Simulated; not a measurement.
An input:

Input:
```yaml
crystal:
  lattice:
    - [0.0, 2.5562024849, 2.5562024849]
    - [2.5562024849, 0.0, 2.5562024849]
    - [2.5562024849, 2.5562024849, 0.0]
  atoms:
    - { symbol: Li, position: [0.0, 0.0, 0.0] }
    - { symbol: Cl, position: [0.5, 0.5, 0.5] }
kpoints:
  mp_grid: { grid: [9, 9, 9] }
  band_path:
    path:
      - [[0.0, 0.0, 0.0], [0.5, 0.0, 0.5], [0.625, 0.25, 0.625]]  # Γ-X-U
      - [[0.375, 0.375, 0.75], [0.0, 0.0, 0.0], [0.5, 0.5, 0.5], [0.5, 0.25, 0.75], [0.5, 0.0, 0.5]]  # K-Γ-L-W-X
      - [VBM, CBM]
    npoints: 18
hamiltonian:
  xc: r2scan
  pseudopotentials: { kind: paw }
scf:
  n_extra_bands: 8
  convergence: { dr2_threshold: 0.0000000001 }
  occupations: { method: fixed }
checkpoint: { write: static.run }
output:
  forces: true
  stress: true
  eigenvalues: true
  cutoff_correction: 700 eV
  dos:
    e_range: [-15.0, 12.0]
    de: 0.05
    nscf_kmesh: { grid: [14, 14, 14] }
    projected: { site_lists: { cell: [Cl, Li] } }
```

### Question
How many symmetry operations and irreducible k-points will the run report?

### Answer
48 operations, 35 of 729 k-points.

### Question
With a cutoff of 500 eV, how many plane waves at Γ?

### Answer
869.

It took very roughly 14 core-seconds on shared server cores.

Space group Fm-3m (rock salt). The r²SCAN relaxation kept the symmetry of its start; phonons on a q-mesh show no instability.

Potentials: the later of the program's two PAW sets.

The program is a plane-wave DFT code.
